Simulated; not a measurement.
WS$_{2}$ in space group R3m (No. 160; W on 3a, S on 3a, S on 3a) is relaxed with r²SCAN+D4 (plane waves, PAW). What lattice parameters of the conventional cell result?

a = 3.174 Å, c = 18.817 Å.

Give the free coordinates with the occupied sites.

In one choice of origin and axes:

```tsv
atom	site	symmetry	x	y	z
W	3a	3m	0.0000	0.0000	0.9993
S	3a	3m	0.0000	0.0000	0.5831
S	3a	3m	0.0000	0.0000	0.7489
```

Is it a metal or does it have a gap at this level?

A gap of 1.21 eV, indirect.

The workflow started from a Materials Project entry (that database holds measured and hypothetical structures alike); the Crystallography Open Database files this formula in space group No. 160, but the cells were not matched. It is not the phase usual at ambient conditions (space group No. 194). Symmetry was held in the r²SCAN+D4 relaxation; its stability against distortions is not shown here. The run is not spin-polarised. Spin–orbit coupling is left out wherever it is not named.

Potentials: the earlier of the program's two PAW sets. The files were generated under PBE; for other functionals the program regenerates the frozen cores, and for LDA and PBEsol the local potential too.
